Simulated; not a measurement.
# HfSn3O8 and its competing phases

These are results of an electronic-structure code, DFT PBE, scalar-relativistic, plane waves, PAW, not measurements. All cells share a 420 eV cutoff and Γ-centred k meshes spaced at most about 0.3 Å⁻¹ (2π included). No spin polarisation.

Energies over the elements count from the elements' standard structures at the same level (O₂ as a molecule), with no fitted energy shifts. The references include grey tin.

These are static total energies at zero pressure. Spin–orbit coupling, which can matter for Hf, is left out.

The competitors are the elements and 11 reference phases of this chemical system (from databases or known types, among them Hf3Sn, Hf5Sn3, Hf5Sn4, HfO2, HfSn, HfSn2, Sn2O, Sn3O), relaxed at the same level; other known phases may be missing.

The candidate was reached from: a relaxed cell, shaken at random and relaxed again.

```yaml
crystal:
  lattice:
    - [5.66322, -2.01068, 0.00000]
    - [5.66322, 2.01068, 0.00000]
    - [-2.87429, 0.00000, 7.51450]
  atoms:
    - { symbol: Hf, position: [0.12013, 0.12013, 0.06151] }
    - { symbol: Sn, position: [0.37628, 0.37628, 0.43828] }
    - { symbol: Sn, position: [0.37028, 0.37028, 0.93759] }
    - { symbol: Sn, position: [0.12660, 0.12660, 0.56251] }
    - { symbol: O, position: [0.56959, 0.56959, 0.03615] }
    - { symbol: O, position: [0.17487, 0.17487, 0.33616] }
    - { symbol: O, position: [0.17124, 0.17124, 0.83793] }
    - { symbol: O, position: [0.57691, 0.57691, 0.53760] }
    - { symbol: O, position: [0.32578, 0.32578, 0.66325] }
    - { symbol: O, position: [0.91839, 0.91839, 0.96193] }
    - { symbol: O, position: [0.92608, 0.92608, 0.46354] }
    - { symbol: O, position: [0.32309, 0.32309, 0.16356] }
```

The lowest competing mixture at this composition:

```csv
phase,space group,source,share of atoms,ΔE_f (eV/atom)
HfO2,P2_1/c (No. 14),COD,0.2500,-3.461
SnO2,P4_2/mnm (No. 136),Materials Project,0.7500,-1.612
```

**Question.** What are the hull's energy here, the candidate's formation energy and its margin?

**Answer.** The hull lies at -2.074 eV/atom, the weighted sum of the last column. The candidate has -2.024 eV/atom, which is 50 meV/atom above it (49 meV/atom from unrounded values). The candidate matches no cell in the subsets of the Crystallography Open Database and the Materials Project at hand. That margin is within the range where metastable phases are often made. Whether it is a true minimum wasn't tested by phonons.
